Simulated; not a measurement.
LaF$_{3}$ in space group P6_3/mmc (No. 194; La on 2c, F on 4f, F on 2b) at seven volumes, DFT-PBEsol with PAW potentials, shape and atoms relaxed at each. One row is withheld.

| V (Å³/atom) | P (GPa) | gap on the k-mesh (eV) |
|---|---|---|
| 12.240 | 14.33 | 6.45 |
| 12.644 | 8.71 | 6.31 |
| 13.048 | ? | ? |
| 13.451 | -0.01 | 6.03 |
| 13.855 | -3.35 | 5.89 |
| 14.258 | -6.15 | 5.76 |
| 14.662 | -8.48 | 5.63 |

Problem. Fit the shown pressures and predict the withheld one.

Solution. Third-order Birch–Murnaghan: P = (3/2)B₀(x^(7/2) − x^(5/2))[1 + (3/4)(B′ − 4)(x − 1)] with x = (V₀/V)^(2/3). Least squares on the six rows gives V₀ = 13.450 Å³/atom, B₀ = 121.1 GPa, B′ = 4.82. At V = 13.048, x = 1.0204 and P = 3.95 GPa. The run itself gave 3.97 GPa.

Problem. Do the same for the gap.

Solution. A parabola in y = ln(V/V₀) gives E_g = 6.03 + (-4.6)y + (-1)y² eV; at y = -0.0303 that is 6.17 eV. The run gave 6.17 eV.

The first step of the workflow began from a Materials Project structure, measured or hypothetical; the Crystallography Open Database files this formula in space group No. 194, but the cells were not matched. Its standing as an ambient phase is unchecked. The cell was relaxed with PBEsol under the symmetry of its start; whether a distortion lowers the energy is not shown. Spin–orbit coupling is left out wherever it is not named.

Potentials: the later of the program's two PAW sets.
